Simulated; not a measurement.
NbSiB:
```yaml
crystal:
  lattice:
    - [1.64532, -6.72663, 0.00000]
    - [1.64532, 6.72663, 0.00000]
    - [0.00000, 0.00000, 3.17859]
  atoms:
    - { symbol: Si, position: [0.70241, 0.29759, 0.25000] }
    - { symbol: Si, position: [0.29759, 0.70241, 0.75000] }
    - { symbol: B, position: [0.46714, 0.53286, 0.75000] }
    - { symbol: B, position: [0.53286, 0.46714, 0.25000] }
    - { symbol: Nb, position: [0.09787, 0.90213, 0.75000] }
    - { symbol: Nb, position: [0.90213, 0.09787, 0.25000] }
```

Relaxed with r²SCAN.

Question: Give the Bader charges and basin volumes of the independent atoms, the unnamed program at the r²SCAN level (PAW).

Answer: 

```tsv
atom	Bader charge (e)	Bader volume (Å³)
Si1	-0.28	13.9
B3	-0.86	9.0
Nb5	+1.14	12.3
```

Space group Cmcm. The start of the workflow was typed in or built on a structure type; neither database checked (COD, Materials Project) lists it. Its standing as an ambient phase is unchecked. The cell was relaxed with r²SCAN under the symmetry of its start; its stability against distortions is not shown here. The run is not spin-polarised.

Potentials: the earlier of the program's two PAW sets. The files were generated under PBE; for other functionals the program regenerates the frozen cores, and for LDA and PBEsol the local potential too.
